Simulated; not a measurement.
A run. Input:

Input:
```yaml
crystal:
  lattice:
    - [5.3836475416, 3.1082503574, 3.8627354651]
    - [-5.3836475416, 3.1082503574, 3.8627354651]
    - [0.0, -6.2165007147, 3.8627354651]
  atoms:
    - { symbol: S, position: [0.3072084177, 0.6927915823, 0.0] }
    - { symbol: S, position: [0.0, 0.3072084177, 0.6927915823] }
    - { symbol: S, position: [0.6927915823, 0.0, 0.3072084177] }
    - { symbol: S, position: [0.6927915823, 0.3072084177, 0.0] }
    - { symbol: S, position: [0.0, 0.6927915823, 0.3072084177] }
    - { symbol: S, position: [0.3072084177, 0.0, 0.6927915823] }
    - { symbol: S, position: [0.2276612772, 0.8394827828, 0.2276612772] }
    - { symbol: S, position: [0.2276612772, 0.2276612772, 0.8394827828] }
    - { symbol: S, position: [0.8394827828, 0.2276612772, 0.2276612772] }
    - { symbol: S, position: [0.7723387228, 0.1605172172, 0.7723387228] }
    - { symbol: S, position: [0.1605172172, 0.7723387228, 0.7723387228] }
    - { symbol: S, position: [0.7723387228, 0.7723387228, 0.1605172172] }
    - { symbol: C, position: [0.5, 0.5, 0.5] }
    - { symbol: S, position: [0.3660484312, 0.3660484312, 0.3660484312] }
    - { symbol: S, position: [0.6339515688, 0.6339515688, 0.6339515688] }
kpoints:
  mp_grid: { grid: [4, 4, 4] }
  band_path:
    path:
      - [[0.0, 0.0, 0.0], [0.5, 0.0, 0.0], [0.5, -0.5, 0.5], [0.4240655741, -0.5759344259, 0.4240655741]]  # Γ-L-T-P_0
      - [[0.4240655741, 0.4240655741, 0.4240655741], [0.0, 0.0, 0.0], [0.5, -0.5, 0.0]]  # P_2-Γ-F
      - [VBM, CBM]
    npoints: 12
hamiltonian:
  xc: r2scan
  dispersion: d4
  pseudopotentials: { kind: paw }
scf:
  n_extra_bands: 30
  convergence: { dr2_threshold: 0.0000000001 }
  occupations: { method: fixed }
checkpoint: { write: static.run }
output:
  forces: true
  stress: true
  eigenvalues: true
  cutoff_correction: 700 eV
  dos:
    e_range: [-15.0, 12.0]
    de: 0.05
    nscf_kmesh: { grid: [6, 6, 6] }
    projected: { site_lists: { cell: [C, S] } }
```

Output (shortened):

```
Pseudopotential: S, paw, valence charge 6
Pseudopotential: C, paw, valence charge 4
Functional definition: r2SCAN
Crystal: 15 atoms, lattice volume = 387.828 Å³
Basis set: ecut = 500 eV, 9819 PW (Γ), exchange–correlation on 216×216×216 points (64 copies of the dense FFT grid, shifted against one another)
Bands: 74, of which v1, the nominal top of the filled ones, is band 44 counted from 1 (43 counted from 0)
Symmetry: 12 space group operations
Space group: R-3m (ITA 166), of the structure as read, at distance tolerance 7.3e-5 Å
k-points: 13 of 64
SCF iter   1: F=—  HF=-12933.513432 eV  |F-HF|=—  |Δ(HF+E_count)|=         —  Δρ=6.04e-3  dr2=1.49e-1  dr2_τ=3.58e-1  ethr=1.77e-3  ⟨swp⟩=4.9  Hψ=3774  notcnv=0  defer=329
preconditioner: auto → Resta (q_TF=auto, 2.131 Å⁻¹)
SCF iter   2: F=—  HF=-12933.570522 eV  |F-HF|=—  |Δ(HF+E_count)|=   5.71e-2  Δρ=2.90e-3  dr2=2.55e-2  dr2_τ=2.33e-3  ethr=1.69e-4  ⟨swp⟩=2.0  Hψ=1642  notcnv=0  defer=360
SCF iter   3: F=—  HF=-12933.560300 eV  |F-HF|=—  |Δ(HF+E_count)|=   1.02e-2  Δρ=1.20e-3  dr2=5.63e-3  dr2_τ=8.77e-4  ethr=2.90e-5  ⟨swp⟩=2.0  Hψ=1247  notcnv=0  defer=362
SCF iter   4: F=—  HF=-12933.559415 eV  |F-HF|=—  |Δ(HF+E_count)|=   8.85e-4  Δρ=2.55e-4  dr2=1.45e-4  dr2_τ=9.90e-6  ethr=6.40e-6  ⟨swp⟩=2.1  Hψ=1254  notcnv=0  defer=363
SCF iter   5: F=—  HF=-12933.559488 eV  |F-HF|=—  |Δ(HF+E_count)|=   7.34e-5  Δρ=5.55e-5  dr2=1.27e-5  dr2_τ=6.68e-7  ethr=1.65e-7  ⟨swp⟩=2.6  Hψ=1266  notcnv=0  defer=316
SCF iter   6: F=—  HF=-12933.559497 eV  |F-HF|=—  |Δ(HF+E_count)|=   9.39e-6  Δρ=1.19e-5  dr2=8.39e-7  dr2_τ=3.94e-8  ethr=1.44e-8  ⟨swp⟩=2.0  Hψ=1059  notcnv=0  defer=293
SCF iter   7: F=—  HF=-12933.559789 eV  |F-HF|=—  |Δ(HF+E_count)|=   2.91e-4  Δρ=4.32e-6  dr2=1.28e-7  dr2_τ=1.19e-8  ethr=9.53e-10  ⟨swp⟩=2.0  Hψ=1203  notcnv=0  defer=293
SCF iter   8: F=—  HF=-12933.559789 eV  |F-HF|=—  |Δ(HF+E_count)|=   1.58e-9  Δρ=1.13e-6  dr2=6.64e-9  dr2_τ=4.45e-10  ethr=1.46e-10  ⟨swp⟩=2.0  Hψ=1094  notcnv=0  defer=293
SCF iter  10: F=-12933.559789 eV  HF=-12933.559789 eV  |F-HF|=5.46e-12  |Δ(HF+E_count)|=  2.07e-10  Δρ=5.35e-8  dr2=1.64e-11  dr2_τ=8.12e-13  ethr=1.00e-12  ⟨swp⟩=18.3  Hψ=7284  notcnv=0
SCF 1 converged in 10 iterations: F = -12933.559789 eV  dr2 = 1.64e-11
NSCF: frozen V_eff on 32 k-points
NSCF: frozen V_eff on 32 k-points
NSCF: frozen V_eff on 32 k-points
NSCF: frozen V_eff on 32 k-points
NSCF: frozen V_eff on 17 k-points
NSCF: frozen V_eff on 10 k-points
NSCF: frozen V_eff on 9 k-points
NSCF: frozen V_eff on 9 k-points
NSCF: frozen V_eff on 3 k-points
NSCF: frozen V_eff on 75 k-points
NSCF: frozen V_eff on 32 k-points
SCF converged after 10 iterations
Free energy (F): -12933.559789 eV
Harris-Foulkes:  -12933.559789 eV  (|F-HF|=5.46e-12)
Internal energy: -12933.559789 eV  (E = F + TS)
E sigma→0 (E₀):  -12933.559789 eV
Estimated correction to a cutoff of 700 eV: -0.013659 eV
Fermi energy:    2.162028 eV
--- Per-component energies (eV) ---
  E_band       = -373.813150
  E_kinetic    = 1564.980612
  E_local      = -2781.966909  (includes V_loc(G=0)·N_el)
  E_nonlocal   = 429.869053
  E_hartree    = 898.203244
  E_xc         = -1317.682933
  E_vxc        = -1375.037955  (∫ρ·V_xc dr)
  E_paw        = -8632.791803  (= ΣΔE_a)
  E_vpaw       = -77.568307  (= ΣTr[D̂ρ^β])
  E_aug_tail   = 0.000017  (compensation charges beyond the density's cutoff)
  E_vtau       = 69.503875  (kinetic-family band-sum trace: ∫τ·v_τ [+ j·A + Jᵃ·Aᵃ] dr)
  E_ewald      = -3091.215836
  E_disp       = -1.393726  (pairwise vdW)
  E_core_change = -1.561508  (= ΣΔE_core)
  E_smearing   =  0.000000  (= −TS)
  E_closure    = 0.000000  (closes the sum)
  Σ components = -12933.559789   (vs F -12933.559789, Δ=0.00e0)
  [band-id]    e_kinetic+e_local+e_nonlocal+2·e_hartree+e_vxc+e_vpaw+e_augmentation_tail+e_vtau = -373.813127   (vs E_band -373.813150, Δ=2.38e-5)
--- Forces (eV/Å), atoms counted from 1 ---
  atom   1  S      0.00005825     0.00000000     0.00000000
  atom   2  S     -0.00002912     0.00005044     0.00000000
  atom   3  S     -0.00002912    -0.00005044     0.00000000
  atom   4  S     -0.00005825     0.00000000     0.00000000
  atom   5  S      0.00002912    -0.00005044     0.00000000
  atom   6  S      0.00002912     0.00005044     0.00000000
  atom   7  S      0.00013841    -0.00007991    -0.00002523
  atom   8  S      0.00000000     0.00015982    -0.00002523
  atom   9  S     -0.00013841    -0.00007991    -0.00002523
  atom  10  S     -0.00013841     0.00007991     0.00002523
  atom  11  S      0.00013841     0.00007991     0.00002523
  atom  12  S      0.00000000    -0.00015982     0.00002523
  atom  13  C      0.00000000     0.00000000     0.00000000
  atom  14  S      0.00000000     0.00000000     0.00003808
  atom  15  S      0.00000000     0.00000000    -0.00003808
  max |Σ_I F_I| component: 9.69e-18 eV/Å
--- Stress (GPa, compression-positive) ---
       -0.000602       0.000000       0.000000
        0.000000      -0.000602       0.000000
        0.000000       0.000000      -0.000116
  P = ⅓ Tr σ = -0.0004 GPa (-0.004 kbar)
--- Band table (eV; the first three rows and the last of 13) ---
  k-point 0: bands = ["-14.8670", "-14.3419", "-14.3261", "-14.3261", "-13.1020", "-13.1020", "-11.9937", "-11.6189", "-11.4973", "-9.7901", "-9.7901", "-7.5404", "-7.5404", "-6.1822", "-5.0890", "-3.9838", "-3.7906", "-3.7906", "-2.9294", "-2.8226", …
  k-point 1: bands = ["-14.8308", "-14.4095", "-14.3017", "-14.3009", "-13.1653", "-13.1085", "-11.9812", "-11.5924", "-11.5300", "-9.7360", "-9.7063", "-7.5800", "-7.5476", "-6.2710", "-5.0926", "-4.1178", "-3.7368", "-3.7019", "-3.0317", "-2.7534", …
  k-point 2: bands = ["-14.7846", "-14.4696", "-14.2948", "-14.2736", "-13.2286", "-13.1149", "-11.9675", "-11.5682", "-11.5624", "-9.6795", "-9.6214", "-7.6220", "-7.5559", "-6.3591", "-5.0958", "-4.2023", "-3.6892", "-3.6606", "-3.0783", "-2.7703", …
  k-point 12: bands = ["-14.6614", "-14.3637", "-14.3487", "-14.3487", "-13.3211", "-13.3211", "-11.9733", "-11.6449", "-11.4115", "-9.3999", "-9.3999", "-7.5933", "-7.5933", "-6.8398", "-5.1344", "-4.5363", "-3.4294", "-3.4294", "-3.0415", "-2.8732", …
```

Cost: around 8 core-minutes (rough) on shared cores.

The workflow started from an entry of the Crystallography Open Database (COD). Its standing as an ambient phase is unchecked. The r²SCAN+D4 relaxation kept the symmetry of its start; whether a distortion lowers the energy is not shown.

Potentials: the later of the program's two PAW sets.

The program is a plane-wave DFT code.
